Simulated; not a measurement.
**Question.** Each is relaxed and computed with DFT-PBE with PAW potentials. Which is the only metal?
A) SiO2, CdI2 type
B) TaSi2, fluorite
C) SrCl2, fluorite
D) SiC, zinc blende

**Answer.** B, TaSi2, fluorite. TaSi2: metal; SiC: gap 1.37 eV (indirect); SrCl2: gap 5.24 eV (indirect); SiO2: gap 6.25 eV (indirect). Constructed cells (a structure type filled with these elements, in neither database checked): TaSi2, fluorite; SiO2, CdI2 type. Not the usual ambient phase: TaSi2, fluorite (the real compound is hexagonal); SiO2, CdI2 type. Weakly bound layers, chains or molecules computed without a dispersion correction, so cells and soft constants are ill determined: SiO2, CdI2 type. All cells were relaxed under the symmetry of their starts (and spin orders); stability against distortions was not tested throughout. Rows with no word on spin ran without spin polarisation. Spin–orbit coupling is left out wherever it is not named.

Potentials: the later of the program's two PAW sets.
